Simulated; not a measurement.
All cells below were computed with r2SCAN (plane-wave PAW, no spin polarisation, atoms fixed as given).

Problem. Rank them by pressure, from most stretched to most compressed.
A.
Zr3Sn (500 eV, 5×5×5 mesh on the cell that ran, as a rule the primitive one, tetrahedron)
Space group Pm-3n (No. 223). a = 5.702 Å, b = 5.702 Å, c = 5.702 Å, α = 90.00°, β = 90.00°, γ = 90.00°
| atom | site | symmetry | x | y | z |
| --- | --- | --- | --- | --- | --- |
| Sn | 2a | m-3. | 0.0000 | 0.0000 | 0.0000 |
| Zr | 6c | -4m.2 | 0.2500 | 0.0000 | 0.5000 |
B.
YCdAu (500 eV, 9×9×5 mesh on the cell that ran, as a rule the primitive one, fermi-dirac 0.0769 eV)
```cif
data_structure
_symmetry_space_group_name_H-M 'P6_3mc'
_symmetry_Int_Tables_number 186
_cell_length_a 4.4984
_cell_length_b 4.4984
_cell_length_c 7.9163
_cell_angle_alpha 90.000
_cell_angle_beta 90.000
_cell_angle_gamma 120.000
_cell_volume 138.73
loop_
_atom_site_label
_atom_site_type_symbol
_atom_site_symmetry_multiplicity
_atom_site_Wyckoff_symbol
_atom_site_fract_x
_atom_site_fract_y
_atom_site_fract_z
_atom_site_occupancy
Cd1 Cd 2 b 0.33333 0.66667 0.77500 1
Y1 Y 2 a 0.00000 0.00000 0.00000 1
Au1 Au 2 b 0.33333 0.66667 0.23400 1
```
C.
Li (500 eV, 13×13×13 mesh on the cell that ran, as a rule the primitive one, gaussian 0.019 eV)
```cif
data_structure
_symmetry_space_group_name_H-M 'Im-3m'
_symmetry_Int_Tables_number 229
_cell_length_a 3.5654
_cell_length_b 3.5654
_cell_length_c 3.5654
_cell_angle_alpha 90.000
_cell_angle_beta 90.000
_cell_angle_gamma 90.000
_cell_volume 45.32
loop_
_atom_site_label
_atom_site_type_symbol
_atom_site_symmetry_multiplicity
_atom_site_Wyckoff_symbol
_atom_site_fract_x
_atom_site_fract_y
_atom_site_fract_z
_atom_site_occupancy
Li1 Li 2 a 0.00000 0.00000 0.00000 1
```

Solution. A (-3.5 GPa), C (-0.9 GPa), B (3.7 GPa).

Origins: Li, a known structure type with other elements, at an estimated volume; Zr3Sn, a known structure type with other elements, at an estimated volume; YCdAu, a known structure type with other elements, at an estimated volume. Caveats for one or more cells: empty levels are not fully converged; forces and stress under tetrahedra may miss the slope of the energy; many states at the Fermi level without spin polarisation, so a magnetic state may lie lower.

Timing: 3 timed runs behind this took 1.9 to 2.9 min of wall time each, on one thread (processor not recorded). The program was a development build.
